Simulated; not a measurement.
Given:

IrO₂:
```yaml
crystal:
  lattice:
    - [2.97858, 0.00000, 0.00000]
    - [-1.48929, 2.57953, 0.00000]
    - [0.00000, 0.00000, 10.16061]
  atoms:
    - { symbol: Ir, position: [0.33333, 0.66667, 0.25000] }
    - { symbol: Ir, position: [0.66667, 0.33333, 0.75000] }
    - { symbol: O, position: [0.33333, 0.66667, 0.63177] }
    - { symbol: O, position: [0.66667, 0.33333, 0.13177] }
    - { symbol: O, position: [0.66667, 0.33333, 0.36823] }
    - { symbol: O, position: [0.33333, 0.66667, 0.86823] }
```

This is the PBE-relaxed structure.

Problem. All from PBE (plane waves, PAW), unless another level is named. Estimate the electronic character.

Solution. metallic (no gap).

Problem. Give the density of states at the Fermi level.

Solution. 1.8 states/eV per atom (mean over ±0.08 eV).

Problem. What about the formation energy from the elements (no fitted shifts)?

Solution. 0.30 eV/atom.

Space group P6_3/mmc. A made-up cell: these elements were put on the sites of a structure type; neither database checked (COD, Materials Project) lists it. It is not the phase usual at ambient conditions (space group No. 136). Symmetry was held in the PBE relaxation; whether a distortion lowers the energy is not shown. No spin polarisation was allowed. A crystal of weakly bound layers computed without a dispersion correction: the cell and the soft elastic constants depend strongly on that. The references are the lowest solids computed at this level, not always the standard phases (solids in place of the gases). Spin–orbit coupling is left out wherever it is not named.

Potentials: the later of the program's two PAW sets.
